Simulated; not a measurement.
Input file:

```yaml
crystal:
  lattice:
    - [2.8903218571, 0.0, 0.0]
    - [-1.4451609285, 2.5030921533, 0.0]
    - [0.0, 0.0, 6.5139392661]
  atoms:
    - { symbol: In, position: [0.0, 0.0, 0.0] }
    - { symbol: Fe, position: [0.3333333333, 0.6666666667, 0.6549676943], spin: 2.9 }
    - { symbol: Fe, position: [0.6666666667, 0.3333333333, 0.3450323057], spin: 2.9 }
basis:
  ecutwfc: 420
kpoints:
  mp_grid: { grid: [18, 18, 8] }
hamiltonian:
  xc: pbe
scf:
  occupations: { method: gaussian, width: 0.1 }
output:
  forces: true
  stress: true
  eigenvalues: true
  populations: true
magnetization:
  spin_polarized: true
```

Command:
```bash
dft run input.yaml --threads 1 --pin off --max-ram 2560MiB --backend cpu --events-out ev --progress --plain --runs-dir out
```

The calculation used DFT PBE, scalar-relativistic, plane waves, PAW.

From the run's log, abridged:

```
Pseudopotentials: kind: paw
Pseudopotential: In, paw, valence charge 13, recommended cutoff 420 eV (normal)
Pseudopotential: Fe, paw, valence charge 16, recommended cutoff 420 eV (normal)
Functional definition: PBE
Crystal: 3 atoms, lattice volume = 47.127 Å³
Basis set: ecut = 420 eV, 921 PW (Γ), exchange–correlation on 40×40×90 points (8 copies of the dense FFT grid, shifted against one another)
Bands: 31, of which v1, the nominal top of the filled ones, is band 23 counted from 1 (22 counted from 0)
Symmetry: 12 space group operations
Space group: P-3m1 (ITA 164), of the structure as read, at distance tolerance 3.6e-5 Å
Magnetic group: BNS 164.85 (UNI 1315), of the structure as read, at distance tolerance 3.6e-5 Å
k-points: 266 of 2592
Initial density: superposition of atomic densities (chi_scale 0.1, normalization cell)
Starting moments: Σ|m| = 5.8 μB on 2 of 3 sites
Initial wavefunctions: pseudopotential atomic-orbital guess
Functional: x = pbe(κ = 0.804, μ = 0.21951497), c = pbe(β = 0.06672455)
SCF iter   1: F=—  HF=-14556.733051 eV  |F-HF|=—  |Δ(HF+E_count)|=         —  Δρ=3.55e-2 (↑1.40e-2 ↓3.55e-2) dr2=1.62e0  dr2_m=1.41e-1  M=5.441 μB ∫|m|=5.711 μB  β_m=0.30  ethr=3.10e-3  ⟨swp⟩=5.6  Hψ=57698  notcnv=0
Mixer restart at iter 1: flushing history
spin=Collinear: Kerker preconditioning applied to the charge; magnetization (m = ρ↑ − ρ↓) channel mixes plain (no charge-response kernel on spin).
SCF iter   2: F=—  HF=-14556.846928 eV  |F-HF|=—  |Δ(HF+E_count)|=   1.14e-1  Δρ=2.13e-2 (↑1.43e-2 ↓2.13e-2) dr2=1.26e0  dr2_m=7.78e-2  M=5.364 μB ∫|m|=5.680 μB  β_m=0.56  ethr=3.10e-3  ⟨swp⟩=2.0  Hψ=23395  notcnv=0  defer=494
SCF iter   3: F=—  HF=-14557.441919 eV  |F-HF|=—  |Δ(HF+E_count)|=   5.95e-1  Δρ=1.14e-2 (↑6.95e-3 ↓1.14e-2) dr2=6.66e-1  dr2_m=1.02e-2  M=5.193 μB ∫|m|=5.596 μB  β_m=0.71  ethr=2.80e-3  ⟨swp⟩=2.2  Hψ=20603  notcnv=0  defer=1310
SCF iter   4: F=—  HF=-14557.477590 eV  |F-HF|=—  |Δ(HF+E_count)|=   3.57e-2  Δρ=7.90e-3 (↑6.35e-3 ↓7.90e-3) dr2=2.78e-1  dr2_m=7.83e-4  M=5.111 μB ∫|m|=5.569 μB  β_m=0.74  ethr=1.48e-3  ⟨swp⟩=2.1  Hψ=23689  notcnv=0  defer=1258
SCF iter   5: F=—  HF=-14557.399472 eV  |F-HF|=—  |Δ(HF+E_count)|=   7.81e-2  Δρ=7.94e-3 (↑4.10e-3 ↓7.94e-3) dr2=4.92e-2  dr2_m=2.80e-3  M=5.134 μB ∫|m|=5.596 μB  β_m=0.87  ethr=6.17e-4  ⟨swp⟩=2.3  Hψ=23872  notcnv=0  defer=1258
SCF iter   6: F=—  HF=-14557.430277 eV  |F-HF|=—  |Δ(HF+E_count)|=   3.08e-2  Δρ=4.61e-3 (↑2.02e-3 ↓4.61e-3) dr2=1.67e-2  dr2_m=1.00e-3  M=5.170 μB ∫|m|=5.625 μB  β_m=0.93  ethr=1.09e-4  ⟨swp⟩=2.4  Hψ=25981  notcnv=0  defer=1219
SCF iter   7: F=—  HF=-14557.432797 eV  |F-HF|=—  |Δ(HF+E_count)|=   2.52e-3  Δρ=7.67e-4 (↑2.80e-4 ↓7.67e-4) dr2=3.04e-4  dr2_m=8.57e-5  M=5.183 μB ∫|m|=5.639 μB  β_m=0.97  ethr=3.72e-5  ⟨swp⟩=2.0  Hψ=23018  notcnv=0  defer=1220
SCF iter   8: F=—  HF=-14557.432929 eV  |F-HF|=—  |Δ(HF+E_count)|=   1.32e-4  Δρ=7.71e-5 (↑6.50e-5 ↓7.71e-5) dr2=9.10e-6  dr2_m=6.76e-8  M=5.186 μB ∫|m|=5.642 μB  β_m=0.97  ethr=6.75e-7  ⟨swp⟩=2.0  Hψ=21336  notcnv=0  defer=1220
SCF iter   9: F=—  HF=-14557.432930 eV  |F-HF|=—  |Δ(HF+E_count)|=   4.06e-7  Δρ=1.79e-5 (↑1.32e-5 ↓1.79e-5) dr2=5.79e-7  dr2_m=2.01e-8  M=5.186 μB ∫|m|=5.642 μB  β_m=0.99  ethr=2.02e-8  ⟨swp⟩=2.1  Hψ=20894  notcnv=0  defer=1220
SCF iter  10: F=—  HF=-14557.432930 eV  |F-HF|=—  |Δ(HF+E_count)|=   1.10e-8  Δρ=1.20e-5 (↑4.92e-6 ↓1.20e-5) dr2=1.59e-7  dr2_m=7.99e-9  M=5.186 μB ∫|m|=5.642 μB  β_m=0.99  ethr=1.29e-9  ⟨swp⟩=2.1  Hψ=21611  notcnv=0  defer=1220
SCF iter  11: F=—  HF=-14557.432930 eV  |F-HF|=—  |Δ(HF+E_count)|=  8.62e-10  Δρ=1.36e-6 (↑1.36e-6 ↓9.42e-7) dr2=1.84e-9  dr2_m=4.67e-11  M=5.186 μB ∫|m|=5.642 μB  β_m=0.97  ethr=3.54e-10  ⟨swp⟩=1.9  Hψ=19318  notcnv=0  defer=1220
SCF iter  12: F=-14557.432930 eV  HF=-14557.432930 eV  |F-HF|=3.87e-10  |Δ(HF+E_count)|=  4.11e-10  Δρ=6.69e-7 (↑3.58e-7 ↓6.69e-7) dr2=5.32e-10  dr2_m=2.23e-11  M=5.186 μB ∫|m|=5.642 μB  ethr=4.09e-12  ⟨swp⟩=7.0  Hψ=63318  notcnv=0
SCF 1 converged in 12 iterations: F = -14557.432930 eV  dr2 = 5.32e-10
SCF converged after 12 iterations
Magnetization: 5.1864 μB (25.0932 up, 19.9068 down)
Absolute magnetization: 5.6480 μB (∫|ρ↑−ρ↓|, with the PAW one-centre terms)
Spin contamination: 0.1707 ħ² per cell (⟨S²⟩ above its minimum at these occupations)
Per-site moments (μB) at R_I (Å): [(-0.05790052, 1.15470512), (2.67368603, 1.08045175), (2.67368603, 1.08045175)]
Free energy (F): -14557.432930 eV
Harris-Foulkes:  -14557.432930 eV  (|F-HF|=3.87e-10)
Internal energy: -14557.415076 eV  (E = F + TS)
E sigma→0 (E₀):  -14557.424003 eV
Entropy (-TS):   -0.017854 eV (-5.951 meV/atom)
Fermi energy:    14.974574 eV
--- Per-component energies (eV) ---
  E_band       = -508.912426
  E_kinetic    = 937.901783
  E_local      = -5854.472058  (includes V_loc(G=0)·N_el)
  E_nonlocal   = 813.354059
  E_hartree    = 2451.256573
  E_xc         = -448.624854
  E_vxc        = -399.594843  (∫ρ·V_xc dr)
  E_paw        = -6892.176096  (= ΣΔE_a)
  E_vpaw       = -908.614436  (= ΣTr[D̂ρ^β])
  E_aug_tail   = 0.001771  (compensation charges beyond the density's cutoff)
  E_ewald      = -5564.656253
  E_smearing   = -0.017854  (= −TS)
--- Forces (eV/Å), atoms counted from 1 ---
  atom   1  In     0.00000000     0.00000000     0.00000000
  atom   2  Fe     0.00000000     0.00000000    -1.56325823
  atom   3  Fe     0.00000000     0.00000000     1.56325823
--- Stress (GPa, compression-positive) ---
        2.493576       0.000000       0.000000
        0.000000       2.493576       0.000000
        0.000000       0.000000      -7.516873
  P = ⅓ Tr σ = -0.8432 GPa (-8.432 kbar)
--- Band table (eV; the first three rows and the last of 532) ---
  k-point 0 ↑: bands = ["-73.4377", "-73.4159", "-39.5401", "-39.4471", "-39.4471", "-39.4231", "-39.4204", "-39.4204", "-0.3426", "-0.2050", "-0.2050", "0.4208", "0.4208", "4.3881", "9.4070", "9.7656", "11.6237", "12.3672", "12.3672", "12.6008", "12.6008", "12.8647", "13.0684", "13.0684", "13.6936", "13.6936", "21.6036", "23.0518", "28.0191", "29.2876", "29.2876"]
  k-point 1 ↑: bands = ["-73.4377", "-73.4159", "-39.5401", "-39.4471", "-39.4471", "-39.4231", "-39.4204", "-39.4204", "-0.3425", "-0.2050", "-0.2050", "0.4208", "0.4208", "4.4141", "8.8753", "10.2733", "11.7101", "12.3687", "12.3687", "12.5956", "12.5956", "12.9131", "13.0664", "13.0664", "13.7005", "13.7005", "20.5426", "24.2162", "28.0114", "29.2701", "29.2701"]
  k-point 2 ↑: bands = ["-73.4376", "-73.4159", "-39.5400", "-39.4471", "-39.4471", "-39.4232", "-39.4204", "-39.4204", "-0.3423", "-0.2050", "-0.2050", "0.4208", "0.4208", "4.4809", "8.3015", "10.7113", "11.9581", "12.3722", "12.3722", "12.5831", "12.5831", "13.0617", "13.0617", "13.1172", "13.7169", "13.7169", "19.1410", "25.9453", "27.9939", "29.2289", "29.2289"]
  k-point 265 ↓: bands = ["-70.3551", "-70.3551", "-36.5583", "-36.5583", "-36.4878", "-36.4398", "-36.4398", "-36.4342", "-0.0324", "-0.0324", "0.0261", "0.0261", "0.3366", "12.1972", "12.8633", "12.8633", "13.3251", "13.5146", "13.5945", "13.5945", "15.4669", "15.4669", "16.0036", "16.7811", "16.7811", "17.3820", "18.4701", "19.4131", "19.4131", "23.7791", "23.7791"]
--- Löwdin populations: 3 sites ---
  site symbol q [e]    m [muB]
     0     In     13.4798    -0.1579
     1     Fe     15.5837     2.7172
     2     Fe     15.5837     2.7172
  spilling = 0.007840 (of n_electrons = 45.000000)
```

Self-consistency was reached.

The run took 2.1 min on 1 thread of Intel(R) Xeon(R) Processor @ 2.50GHz (Skylake/Cascade Lake) (shared host), peak memory 0.81 GiB.

Only parallel moments were tried here.